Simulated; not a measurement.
hypothetical Ag2S (anti-fluorite)

```yaml
crystal:
  lattice:
    - [0.00000, 3.04494, 3.04494]
    - [3.04494, 0.00000, 3.04494]
    - [3.04494, 3.04494, 0.00000]
  atoms:
    - { symbol: S, position: [0.00000, 0.00000, 0.00000] }
    - { symbol: Ag, position: [0.25000, 0.25000, 0.25000] }
    - { symbol: Ag, position: [0.75000, 0.75000, 0.75000] }
```

The slice is a {100} plane (indices of the conventional cell) through the point (0.250, 0.250, 0.250) (fractional), spanned by u = [100] and v = [0 1 -1] in vectors of this cell: u (4.31 Å) and v (4.31 Å, at 90° to u). It covers one period; positions are fractions (u, v).

The numbers are results of PBEsol (plane waves to 420 eV, PAW, scalar-relativistic), not measurements. k mesh 13×13×13. These are valence fields of a PAW run, semicore shells included where kept as valence: close to a nucleus they are smooth pseudo fields. Ag2S was placed on the fluorite prototype; in this space group it isn't among the measured cells at hand, so it is a hypothetical phase, unless it forms under other conditions; the measured ambient cells at hand have space group No. 14. Ag2S was relaxed with its symmetry unable to fall. At this level the bands of Ag2S touch or barely overlap.

Predict the map of the electron localisation function (ELF) on the slice.


```
|xxxx@%*-.    .:::::.    .-*%@xxx|
|xxxx@#+-.    ..:::..    .-+#@xxx|
|xxx@%*=:.    .......    .:=*%@xx|
|@@@%#+-.                 .-+#%@@|
|%%#*+-:.                 .:-+*#%|
|**+=-:.                   .:-=+*|
|---:..                     ..:--|
|....         .......         ...|
|           ..:-----:..          |
|          .:-=+***+=-:.         |
|         .:-+*#%%%#*+-:.        |
|         .-+#%@@@@@%#+-.        |
|....    .:=*%@xxxxx@%*=:.    ...|
|::..    .-+#@xxxxxxx@#+-.    ..:|
|:::.    .-*%@xxxxxxx@%*-.    .::|
|:::.    .-*%@xxxxxxx@%*-.    .::|
|:::.    .-*%@xxxxxxx@%*-.    .::|
|::..    .-+#@xxxxxxx@#+-.    ..:|
|....    .:=*%@xxxxx@%*=:.    ...|
|         .-+#%@@@@@%#+-.        |
|         .:-+*#%%%#*+-:.        |
|          .:-=+***+=-:.         |
|           ..:-----:..          |
|....         .......         ...|
|---:..                     ..:--|
|**+=-:.                   .:-=+*|
|%%#*+-:.                 .:-+*#%|
|@@@%#+-.                 .-+#%@@|
|xxx@%*=:.    .......    .:=*%@xx|
|xxxx@#+-.    ..:::..    .-+#@xxx|
|xxxx@%*-.    .:::::.    .-*%@xxx|
|xxxx@%*-.    .:::::.    .-*%@xxx|
```
Scale: ten equal steps from 0.11 (start of ' ') to 0.60 (end of '@'), in the order ' .:-=+*#%@'. Values: electron localisation function (ELF). The map has 32 points along u (one character each, u = 0 at the left) and 32 along v (v = 0 in the bottom row). Points within 0.5 Å of a nucleus are blanked (x), as the pseudised field means little there.
